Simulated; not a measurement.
SnO$_{2}$ (rutile, P4_2/mnm) at seven volumes, plane-wave PAW HSE06, shape and atoms relaxed at each. One row is withheld.

```
V (Å³/atom)  P (GPa)  gap on the k-mesh (eV)
-----------  -------  ----------------------
10.935             ?                       ?
11.296         14.96                    3.67
11.656          6.81                    3.28
12.016          0.01                    2.93
12.377         -5.63                    2.61
12.737        -10.20                    2.33
13.098        -13.82                    2.09
```

Question: Fit the shown pressures and predict the withheld one.

Answer: Third-order Birch–Murnaghan: P = (3/2)B₀(x^(7/2) − x^(5/2))[1 + (3/4)(B′ − 4)(x − 1)] with x = (V₀/V)^(2/3). Least squares on the six rows gives V₀ = 12.015 Å³/atom, B₀ = 204.6 GPa, B′ = 5.59. At V = 10.935, x = 1.0648 and P = 25.07 GPa. The run itself gave 24.67 GPa.

Question: Do the same for the gap.

Answer: A parabola in y = ln(V/V₀) gives E_g = 2.93 + (-11.1)y + (16)y² eV; at y = -0.0942 that is 4.11 eV. The run gave 4.10 eV.

Symmetry was held in the HSE06 relaxation. Scalar-relativistic: spin–orbit coupling is off unless named, which matters more the heavier the elements.

Potentials: the later of the program's two PAW sets.
